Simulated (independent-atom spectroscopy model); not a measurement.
## X-ray reflectivity of AlAs / TiO₂ / Ni / Nb₂O₅ / SiC

Simulated: specular X-ray reflectivity by Parratt recursion with Névot-Croce roughness and Henke factors; no beam divergence or background; θ is the grazing angle of incidence, not 2θ. Photon energy 17479.3 eV; layers from the top.

| layer | density (g/cm³) | thickness (nm) | roughness of its top (nm) |
| --- | --- | --- | --- |
| AlAs | 3.29 | 5.27 | 0.92 |
| TiO₂ | 3.99 | 4.93 | 0.25 |
| Ni | 7.82 | 7.41 | 0.3 |
| Nb₂O₅ | 4.13 | 35.5 | 0.44 |
| SiC | 3.21 | substrate | 0.4 |

```csv
θ (°),log₁₀ R
0.06,-0.02
0.07,-0.02
0.08,-0.03
0.09,-0.03
0.1,-0.04
0.11,-0.05
0.12,-0.06
0.13,-0.08
0.14,-0.12
0.15,-0.18
0.16,-0.31
0.17,-0.44
0.18,-0.58
0.19,-0.72
0.2,-0.78
0.21,-0.80
0.22,-0.88
0.23,-1.03
0.24,-1.19
0.25,-1.35
0.26,-1.59
0.27,-1.98
0.28,-2.45
0.29,-2.81
0.3,-2.92
0.31,-2.88
0.32,-2.98
0.33,-3.33
0.34,-3.74
0.35,-4.26
0.36,-4.39
0.37,-3.23
0.38,-2.83
0.39,-2.68
0.4,-2.60
0.41,-2.49
0.42,-2.42
0.43,-2.44
0.44,-2.54
0.45,-2.63
0.46,-2.70
0.47,-2.80
0.48,-2.98
0.49,-3.21
0.5,-3.40
0.51,-3.49
0.52,-3.57
0.53,-3.74
0.54,-4.02
0.55,-4.35
0.56,-4.51
0.57,-4.81
0.58,-6.31
0.59,-4.81
0.6,-4.29
0.61,-4.14
0.62,-4.09
0.63,-3.97
0.64,-3.84
0.65,-3.80
```

The reflectivity stays below one half from 0.16° on. Away from its ends the grid shows 3 minima deeper than 0.02 in log₁₀ R, and log₁₀ R is -3.8 at 0.65°. Above the critical angle this step would barely resolve the fastest fringes.
